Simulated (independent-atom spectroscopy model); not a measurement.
# X-ray reflectivity of Rh / InP

Calculated: specular X-ray reflectivity by Parratt recursion with Névot-Croce roughness and Henke factors; no beam divergence or background; θ is the grazing angle of incidence, not 2θ. Photon energy 6930.3 eV; layers from the top.

| layer | density (g/cm³) | thickness (nm) | roughness of its top (nm) |
| --- | --- | --- | --- |
| Rh | 11.87 | 4.15 | 0.21 |
| InP | 4.81 | substrate | 0.33 |

| θ (°) | log₁₀ R |
| --- | --- |
| 0.1 | -0.02 |
| 0.15 | -0.03 |
| 0.2 | -0.04 |
| 0.25 | -0.06 |
| 0.3 | -0.08 |
| 0.35 | -0.16 |
| 0.4 | -0.29 |
| 0.45 | -0.41 |
| 0.5 | -0.52 |
| 0.55 | -0.64 |
| 0.6 | -0.75 |
| 0.65 | -0.87 |
| 0.7 | -0.99 |
| 0.75 | -1.12 |
| 0.8 | -1.26 |
| 0.85 | -1.40 |
| 0.9 | -1.55 |
| 0.95 | -1.71 |
| 1 | -1.88 |
| 1.05 | -2.07 |
| 1.1 | -2.28 |
| 1.15 | -2.51 |
| 1.2 | -2.76 |
| 1.25 | -3.02 |
| 1.3 | -3.27 |
| 1.35 | -3.41 |
| 1.4 | -3.41 |
| 1.45 | -3.31 |
| 1.5 | -3.21 |
| 1.55 | -3.13 |
| 1.6 | -3.07 |
| 1.65 | -3.03 |
| 1.7 | -3.01 |
| 1.75 | -3.01 |
| 1.8 | -3.02 |
| 1.85 | -3.05 |
| 1.9 | -3.09 |
| 1.95 | -3.14 |
| 2 | -3.21 |
| 2.05 | -3.29 |
| 2.1 | -3.38 |
| 2.15 | -3.48 |
| 2.2 | -3.60 |
| 2.25 | -3.74 |
| 2.3 | -3.88 |
| 2.35 | -4.05 |
| 2.4 | -4.21 |
| 2.45 | -4.37 |
| 2.5 | -4.48 |
| 2.55 | -4.52 |
| 2.6 | -4.50 |
| 2.65 | -4.43 |
| 2.7 | -4.36 |
| 2.75 | -4.29 |
| 2.8 | -4.24 |
| 2.85 | -4.20 |
| 2.9 | -4.18 |
| 2.95 | -4.17 |
| 3 | -4.17 |
| 3.05 | -4.18 |

The reflectivity stays below one half from 0.45° on. Away from its ends the grid shows 2 minima deeper than 0.02 in log₁₀ R, and log₁₀ R is -4.2 at 3.05°.
